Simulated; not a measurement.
Ti$_{2}$COSe:
```xyz
5
Lattice="3.1232 0.0000 0.0000 -1.5616 2.7048 0.0000 0.0000 0.0000 37.0000" Properties=species:S:1:pos:R:3 pbc="T T F"
O      0.0000     0.0000    15.9243
Ti     0.0000     1.8032    16.7912
C      1.5616     0.9016    18.1247
Ti     0.0000     0.0000    19.2675
Se     0.0000     1.8032    21.0757
```
The layer is periodic in x and y and isolated along z.

Relaxed with PBE. Special points in fractions of this cell's reciprocal vectors: Γ (0.000, 0.000, 0.000); M (0.500, 0.000, 0.000); K (0.333, 0.333, 0.000).

### Question
List the band energies nearest the Fermi level at these points for plane-wave PAW PBE with spin–orbit coupling.

### Answer
In eV from the Fermi level; about four levels below and three above (degenerate sets whole), none deeper than 8.9 eV; points with the same levels are listed once.

```csv
k,below,above
Γ,-1.99 -1.99 -1.92 -1.92,0.36 0.36 0.37 0.37
M,-0.43 -0.43 -0.20 -0.20,1.40 1.40 1.67 1.67
K,-2.80 -2.77 -2.54 -2.53,0.87 0.87 1.16 1.16
```

Space group P3m1 (Janus MXene-type). The layer was typed in or built on a layer type; whether it exists free-standing was not checked. The cell was relaxed with PBE under the symmetry of its start; whether a distortion lowers the energy is not shown. No spin polarisation was allowed. Without spin polarisation and U, an open-shell compound can come out a false metal.

Potentials: the later of the program's two PAW sets.
